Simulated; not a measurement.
# Calculated with an electronic-structure code: SiB$_{6}$, relaxation

The input file (plane waves):

```yaml
crystal:
  lattice:
    - [4.16714253, -0.0483629, -0.09417391]
    - [-0.0483629, 4.01104133, 0.03279523]
    - [-0.09417391, 0.03279523, 4.13880436]
  atoms:
    - { symbol: B, position: [0.213703, 0.509278, 0.582371] }
    - { symbol: B, position: [0.519225, 0.180923, 0.518144] }
    - { symbol: B, position: [0.814863, 0.500147, 0.559672] }
    - { symbol: B, position: [0.488767, 0.854377, 0.522984] }
    - { symbol: B, position: [0.504688, 0.535476, 0.230971] }
    - { symbol: B, position: [0.483661, 0.478598, 0.791436] }
    - { symbol: Si, position: [0.976555, 0.976932, 0.04299] }
kpoints:
  mp_grid: { grid: [4, 5, 4], shift: [0.0, 0.0, 0.0] }
magnetization:
  spin_polarized: false
scf:
  occupations: { method: fermi_dirac }
  lower_state_search: "off"
hamiltonian:
  pseudopotentials: { kind: paw }
  xc: r2scan
basis:
  ecutwfc: 500
  fft_grid_basis: typed
relax:
  max_steps: 60
  cell: { p_target: 5.0 }
  f_tol: 0.03
output:
  forces: true
  stress: true
  eigenvalues: true
  populations: true
  elf: true
  write_potential: true
  volumetric_format: npy
  dos:
    e_range: [-12, 8]
    de: 0.05
    projected: { site_lists: { B: [B], Si: [Si] } }
  write_density: true
  bader: false
checkpoint:
  read: saved_state
```

Launch command:

```bash
dft run input.yaml --threads 2 --pin off --max-ram 2560MiB --backend cpu --events-out ev --progress --plain --runs-dir out
```

Origin of the cell: a known structure type with other elements, at an estimated volume, so it need not be a known compound.

The smearing width isn't typed, so it takes its default of 0.1 eV.

The saved state is a converged single point of the same cell.

Output (shortened):

```
Pseudopotentials: kind: paw
Pseudopotential: B, paw, valence charge 3, recommended cutoff 500 eV (meta_gga), B.paw
Pseudopotential: Si, paw, valence charge 4, recommended cutoff 500 eV (meta_gga), Si.paw
Functional definition: r2SCAN
  exchange = r2scan_x(k0 = k0, k1 = k1, a1 = a1)
  correlation = r2scan_c
Crystal: 7 atoms, lattice volume = 69.129 Å³
Basis set: ecut = 500 eV, 1771 PW (Γ), exchange–correlation on 128×120×128 points (64 copies of the dense FFT grid, shifted against one another)
Bands: 18, of which v1, the nominal top of the filled ones, is band 11 counted from 1 (10 counted from 0)
Symmetry: 1 space group operations
Space group: P1 (ITA 1), of the structure as read, at distance tolerance 4.1e-5 Å
[… 8 lines left out …]
Initial density: read from a saved state, or passed on in memory by an earlier SCF of this step, an earlier step, the calling program or the single point that the run made first
Functional: x = r2scan, c = r2scan; τ floored in thin density (d = 2e-4 eV/Å³)
SCF iter   1: F=-1570.994474 eV  HF=-1570.989349 eV  Δρ=7.39e-4  dr2=3.50e-5  dr2_τ=1.55e-3
SCF iter   2: F=-1570.994594 eV  HF=-1570.994367 eV  Δρ=3.83e-4  dr2=1.03e-5  dr2_τ=3.18e-5
SCF iter   3: F=-1570.994600 eV  HF=-1570.994598 eV  Δρ=3.55e-5  dr2=6.53e-7  dr2_τ=1.62e-7
SCF iter   4: F=-1570.994600 eV  HF=-1570.994600 eV  Δρ=1.32e-5  dr2=1.21e-7  dr2_τ=1.56e-8
SCF iter   5: F=-1570.994600 eV  HF=-1570.994600 eV  Δρ=2.28e-6  dr2=4.43e-9  dr2_τ=2.85e-10
relax step   1: F+E_penalty+E_count = -1570.994600 eV  Δ(F+E_penalty+E_count) = +0.000e0 eV  max|allowed force component| = 1.580e1 eV/Å  Δτ_max = 0.0000 Å  P = +16.402 GPa  Ω = 69.129 Å³  (5 […]
relax step   2: F+E_penalty+E_count = -1574.134108 eV  Δ(F+E_penalty+E_count) = -3.140e0 eV  max|allowed force component| = 5.323e0 eV/Å  Δτ_max = 0.1960 Å  P = +7.129 GPa  Ω = 68.951 Å³  ene […]
relax step   3: F+E_penalty+E_count = -1575.261475 eV  Δ(F+E_penalty+E_count) = -1.127e0 eV  max|allowed force component| = 1.869e0 eV/Å  Δτ_max = 0.1953 Å  P = +6.940 GPa  Ω = 68.330 Å³  ene […]
relax step   4: F+E_penalty+E_count = -1575.709109 eV  Δ(F+E_penalty+E_count) = -4.476e-1 eV  max|allowed force component| = 1.254e0 eV/Å  Δτ_max = 0.1950 Å  P = +7.926 GPa  Ω = 68.791 Å³  en […]
relax step   5: F+E_penalty+E_count = -1575.904608 eV  Δ(F+E_penalty+E_count) = -1.955e-1 eV  max|allowed force component| = 3.064e-1 eV/Å  Δτ_max = 0.2000 Å  P = +6.950 GPa  Ω = 70.001 Å³  e […]
relax step   6: F+E_penalty+E_count = -1575.976072 eV  Δ(F+E_penalty+E_count) = -7.146e-2 eV  max|allowed force component| = 3.758e-1 eV/Å  Δτ_max = 0.1306 Å  P = +5.249 GPa  Ω = 70.541 Å³  e […]
relax step   7: F+E_penalty+E_count = -1576.023310 eV  Δ(F+E_penalty+E_count) = -4.724e-2 eV  max|allowed force component| = 7.062e-2 eV/Å  Δτ_max = 0.1553 Å  P = +5.244 GPa  Ω = 70.864 Å³  e […]
relax step   8: F+E_penalty+E_count = -1576.025109 eV  Δ(F+E_penalty+E_count) = -1.799e-3 eV  max|allowed force component| = 3.136e-2 eV/Å  Δτ_max = 0.0148 Å  P = +4.970 GPa  Ω = 70.874 Å³  e […]
relax step   9: F+E_penalty+E_count = -1576.024836 eV  Δ(F+E_penalty+E_count) = +2.727e-4 eV  max|allowed force component| = 4.489e-3 eV/Å  Δτ_max = 0.0049 Å  P = +5.009 GPa  Ω = 70.859 Å³  e […]
relax step  10: F+E_penalty+E_count = -1576.025136 eV  Δ(F+E_penalty+E_count) = -3.001e-4 eV  max|allowed force component| = 4.583e-3 eV/Å  Δτ_max = 0.0000 Å  P = +5.018 GPa  Ω = 70.859 Å³  stress off target by 3.89e-2 GPa […]
SCF 10 converged in 5 iterations: F = -1576.025136 eV  dr2 = 5.03e-12
basis re-selected at this cell: Δ(F+E_penalty+E_count) = -3.001e-4 eV, ΔP = +0.009 GPa vs the last step (what re-selecting the basis moved, of the pressure what is left beyond the Pulay corre […]
SCF converged after 5 iterations
Free energy (F): -1576.025136 eV
Harris-Foulkes:  -1576.025136 eV  (|F-HF|=7.28e-12)
Internal energy: -1575.997729 eV  (E = F + TS)
E sigma→0 (E₀):  -1576.011433 eV
Entropy (-TS):   -0.027407 eV (-3.915 meV/atom)
Fermi energy:    6.345867 eV
--- Per-component energies (eV) ---
  E_band       = 7.866837
  E_kinetic    = 336.337011
  E_local      = -383.639176  (includes V_loc(G=0)·N_el)
  E_nonlocal   = 94.579315
  E_hartree    = 131.527871
  E_xc         = -240.128260
  E_vxc        = -298.026249  (∫ρ·V_xc dr)
  E_paw        = -999.170544  (= ΣΔE_a)
  E_vpaw       = -18.521617  (= ΣTr[D̂ρ^β])
  E_aug_tail   = -0.000004  (compensation charges beyond the density's cutoff)
  E_vtau       = 14.081813  (kinetic-family band-sum trace: ∫τ·v_τ [+ j·A + Jᵃ·Aᵃ] dr)
  E_ewald      = -515.316858
  E_core_change = -0.187085  (= ΣΔE_core)
  E_smearing   = -0.027407  (= −TS)
  Σ components = -1576.025136   (vs F -1576.025136, Δ=0.00e0)
--- Forces (eV/Å), atoms counted from 1 ---
  atom   1  B      0.001919     0.000952     0.002795
  atom   2  B      0.002003     0.004583     0.000087
  atom   3  B     -0.000450    -0.002371    -0.001908
  atom   4  B      0.001938    -0.003232    -0.003025
  atom   5  B     -0.001743    -0.003789     0.000933
  atom   6  B     -0.002884     0.000670     0.001294
  atom   7  Si    -0.000784     0.003189    -0.000179
  max |Σ_I F_I| component: 3.03e-6 eV/Å
--- Stress (GPa, compression-positive) ---
        4.996423      -0.000766       0.006540
       -0.000766       5.019464      -0.000519
        0.006541      -0.000519       5.037906
  P = ⅓ Tr σ = 5.0179 GPa (50.179 kbar)
--- Relaxed structure (9 steps of the walk, 9 accepted, 1 SCFs on fresh bases) ---
  F+E_penalty+E_count = -1576.025136 eV   max|allowed force component| = 4.583e-3 eV/Å   (the final SCF, on the basis selected at the relaxed cell)
  cell:  # Å, volume = 70.8590 Å³
    - [4.141292, 0.070501, -0.062842]
    - [0.065804, 4.135195, -0.065979]
    - [-0.062686, -0.070428, 4.140901]
  atoms:
    - { symbol: B, position: [0.224889, 0.534638, 0.505537] }
    - { symbol: B, position: [0.531042, 0.229282, 0.504608] }
    - { symbol: B, position: [0.823191, 0.516481, 0.524032] }
    - { symbol: B, position: [0.511750, 0.827071, 0.523966] }
    - { symbol: B, position: [0.511743, 0.516510, 0.212505] }
    - { symbol: B, position: [0.530163, 0.534636, 0.810802] }
    - { symbol: Si, position: [0.868685, 0.877113, 0.167120] }
--- Löwdin populations: 7 sites ---
  site symbol       q [e]
     0      B      3.1039
     1      B      3.1088
     2      B      3.1136
     3      B      3.1135
     4      B      3.1137
     5      B      3.1039
     6     Si      3.1383
  spilling = 0.009292 (of n_electrons = 22.000000)
```

Before:

Space group P1 (No. 1); the run's cell has a = 4.168 Å, b = 4.011 Å, c = 4.140 Å, α = 89.06°, β = 92.60°, γ = 91.37°. Shortest distances: B–B 1.31 Å, B–Si 2.75 Å.

The relaxed structure.

Space group Cm (No. 8); the run's cell has a = 4.142 Å, b = 4.136 Å, c = 4.142 Å, α = 91.90°, β = 91.75°, γ = 88.10°. Shortest distances: B–B 1.67 Å, B–Si 2.14 Å.

- Enthalpy lowered by: 710.9 meV/atom
- Volume change: 2.50 %
- Final pressure: 5.02 GPa
- Relaxation steps listed: 10

Caveats: the given cell is far from equilibrium, with atoms too close or a volume far off; the k mesh is coarse if the cell is a metal.

It ran for 95 s on 2 threads of Arm Neoverse V1, on a shared host, peak memory 0.46 GiB, from a saved density.
